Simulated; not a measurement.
SnSe:
```xyz
4
Lattice="1.9372 -5.7910 0.0000 1.9372 5.7910 0.0000 0.0000 0.0000 6.0493" Properties=species:S:1:pos:R:3 pbc="T T T"
Sn     1.9372     3.9873     1.5123
Sn     1.9372    -3.9873     4.5370
Se     1.9372    -3.6928     1.5123
Se     1.9372     3.6928     4.5370
```

Relaxed with r²SCAN+D4. Special points in fractions of this cell's reciprocal vectors: Γ (0.000, 0.000, 0.000); Y (-0.500, 0.500, 0.000); C0 (-0.278, 0.722, 0.000); Σ0 (0.278, 0.278, 0.000); Z (0.000, 0.000, 0.500); A0 (0.278, 0.278, 0.500); E0 (-0.278, 0.722, 0.500); T (-0.500, 0.500, 0.500); S (0.000, 0.500, 0.000); R (0.000, 0.500, 0.500).

Question: List the band energies nearest the valence-band maximum at these points for r²SCAN+D4 in a plane-wave PAW code.

Answer: In eV from the valence-band maximum; about four levels below and three above (degenerate sets whole), none deeper than 8.9 eV; points with the same levels are listed once.

| k | below | above |
|---|---|---|
| Γ | -2.54 -2.25 -1.36 -1.33 | 2.21 3.56 3.66 |
| Y | -2.56 -1.46 -1.37 -0.06 | 0.99 2.97 3.00 |
| C0 | -3.43 -3.35 -2.21 -1.21 | 1.39 2.54 4.07 |
| Z | -1.97 -1.97 -1.69 -1.69 | 2.15 2.15 2.94 2.94 |
| A0 | -2.52 -2.52 -0.79 -0.79 | 1.48 1.48 2.33 2.33 |
| T | -2.03 -2.03 -0.52 -0.52 | 1.76 1.76 2.11 2.11 |
| S | -3.70 -3.55 -2.04 -1.62 | 1.80 1.89 4.29 |
| R | -2.82 -2.82 -0.83 -0.83 | 1.47 1.47 2.43 2.43 |

Space group Cmcm. This is a known high-temperature phase of the composition, computed here at zero pressure and temperature. The cell was relaxed with r²SCAN+D4 under the symmetry of its start. At this level the phase is dynamically unstable (imaginary phonons). Scalar-relativistic: spin–orbit coupling is off unless named, which matters more the heavier the elements.

Potentials: the later of the program's two PAW sets.
